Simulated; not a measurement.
Pd:
```yaml
crystal:
  lattice:
    - [2.69460, 0.00000, 0.00000]
    - [-1.34730, 2.33359, 0.00000]
    - [0.00000, 0.00000, 31.00000]
  atoms:
    - { symbol: Pd, position: [0.33333, 0.66667, 0.46214] }
    - { symbol: Pd, position: [0.66667, 0.33333, 0.53786] }
```
The layer is periodic in x and y and isolated along z.

Relaxed with PBE.

Q: Decompose the optical modes at Γ and say which are infrared and Raman allowed.

A: Point group -3m: A1g + Eg. Infrared: none. Raman: A1g, Eg.

Q: Assign frequencies (DFPT, plane-wave PAW PBE).

A: Eg 49, A1g 159 cm⁻¹.

Space group P-3m1 (buckled honeycomb). The layer was typed in or built on a layer type; whether it exists free-standing was not checked. The cell was relaxed with PBE under the symmetry of its start; whether a distortion lowers the energy is not shown. The workflow began spin-polarised and lost its moments. As this level gives no gap, phonon frequencies hold no LO–TO term and depend on the k-mesh and smearing (Fermi–Dirac, 0.1 eV here).

Potentials: the later of the program's two PAW sets.
